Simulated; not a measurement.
**Screening candidate structures of Bi2Te5**

Theory: DFT PBE, scalar-relativistic, plane waves, PAW. Each cell gets a short relaxation within its symmetry: 420 eV, a coarse mesh through Γ, smearing of 0.2 eV, at most 16 steps to 0.08 eV/Å and 0.8 GPa. No spin polarisation. Energies are free energies per atom, good to about 0.1 eV/atom between metallic cells, end volumes are rough, and groups of ends are read at 0.1 Å.

The candidates are structure types from databases with the species swapped, cells proposed by chemical analogy and random cells on Wyckoff sites, with guessed sizes.

| # | made from | sites | V start (Å³/atom) |
| --- | --- | --- | --- |
| 1 | random sites (F-43m) | Bi 4a, 4c; Te 16e, 4b | 38.1 |
| 2 | proposed by analogy (Pmmn) | Bi 4e; Te 4e, 2a, 4e | 32.0 |
| 3 | random sites (P-3m1) | Bi 1b, 1a; Te 3f, 2d | 37.1 |
| 4 | random sites (P6/mmm) | Bi 2d; Te 2c, 2e, 1a | 36.6 |
| 5 | Mn2Au5 cell (C2/m) | Bi 4i; Te 4i, 4i, 2a | 31.3 |
| 6 | Ta2O5 cell (Pmmm) | Bi 1d, 1a; Te 2q, 1h, 1b, 1e | 37.9 |
| 7 | Cu5Ge2 cell (R-3m) | Bi 6c; Te 6c, 6c, 3a | 32.3 |
| 8 | random sites (P-3m1) | Bi 2d; Te 2d, 3e | 39.6 |
| 9 | random sites (R-3m) | Bi 6c; Te 9d, 6c | 38.4 |
| 10 | Ga2Te5 cell (I4/m) | Bi 4d; Te 8h, 2a | 36.6 |
| 11 | random sites (I4/mmm) | Bi 4d; Te 8h, 2b | 36.3 |
| 12 | Li5Sn2 cell (R-3m) | Bi 6c; Te 3b, 6c, 6c | 37.5 |
| 13 | Ta2O5 cell (C2) | Bi 4c; Te 4c, 4c, 2b | 29.1 |
| 14 | random sites (F-43m) | Bi 4d, 4b; Te 4a, 16e | 38.2 |
| 15 | random sites (P-6m2) | Bi 2g; Te 2h, 1b, 1f, 1c | 34.6 |
| 16 | proposed by analogy (R-3m) | Bi 6c; Te 3a, 6c, 6c | 32.0 |
| 17 | random sites (P4/mmm) | Bi 1b, 1a; Te 4k, 1d | 37.5 |
| 18 | random sites (P6/mmm) | Bi 2e; Te 4h, 1b | 35.1 |
| 19 | random sites (P-62m) | Bi 2d; Te 3f, 2e | 40.5 |
| 20 | random sites (P6/mmm) | Bi 2e; Te 4h, 1a | 35.0 |
| 21 | proposed by analogy (R-3m) | Bi 6c; Te 6c, 3a, 6c | 32.0 |
| 22 | proposed by analogy (I4/m) | Bi 4d; Te 8h, 2a | 32.1 |
| 23 | random sites (R-3m) | Bi 6c; Te 9e, 6c | 32.7 |

Question: Rank the ends, and say which starts fall together.

Answer: The lowest end has space group R-3m (No. 166) and 34.0 Å³/atom; only candidate 16 reaches it. The lowest start before relaxing, candidate 16, is that one. 4 other ends lie within 0.1 eV/atom of it, so the top isn't resolved yet.

```csv
#,E start (eV/atom),E end (eV/atom),end group,V end (Å³/atom),finished,same end as
16,0.03,0.00,R-3m,34.0,yes,-
21,0.04,0.00,R-3m,33.9,yes,-
7,0.19,0.02,R-3m,35.0,stopped early,-
10,0.48,0.07,I4/m,39.7,yes,-
22,0.74,0.07,I4/m,39.4,yes,10
13,0.81,0.09,C2,40.9,yes,-
5,0.33,0.11,C2/m,34.0,stopped early,-
11,0.42,0.19,I4/mmm,34.0,yes,-
2,3.09,0.20,Pmmn,42.7,stopped early,-
12,0.48,0.23,R-3m,29.8,yes,-
15,0.95,0.24,P-6m2,36.3,yes,-
9,5.39,0.29,R-3m,39.7,stopped early,-
18,0.53,0.30,P6/mmm,36.0,yes,-
20,1.86,0.33,P6/mmm,42.1,yes,-
19,0.68,0.34,P-62m,33.4,yes,-
4,0.78,0.36,P6/mmm,36.2,yes,-
6,0.66,0.37,Pmmm,45.5,yes,-
3,0.65,0.39,P-3m1,35.5,yes,-
23,3.10,0.45,R-3m,37.6,stopped early,-
8,3.67,0.48,P-3m1,45.5,yes,-
17,4.38,0.72,P4/mmm,59.7,yes,-
14,2.53,0.99,F-43m,47.7,yes,-
1,1.43,0.99,F-43m,46.4,yes,14
```

Energies count from the lowest end; groups are read at 0.1 Å. Cells stopped early, at the step cap or the time limit, are upper bounds. Ends are matched loosely, so a merged end can be a slightly distorted copy, and ends listed apart can be strained forms of one structure.

Spin–orbit coupling, which can matter for Bi and Te, is left out. The runs shown took about 50 CPU minutes on AMD EPYC 7R43 64-Core Processor (Zen 3), a shared host. Some structure types and database cells were kept out of the candidates from the start, so a known form may be missing.
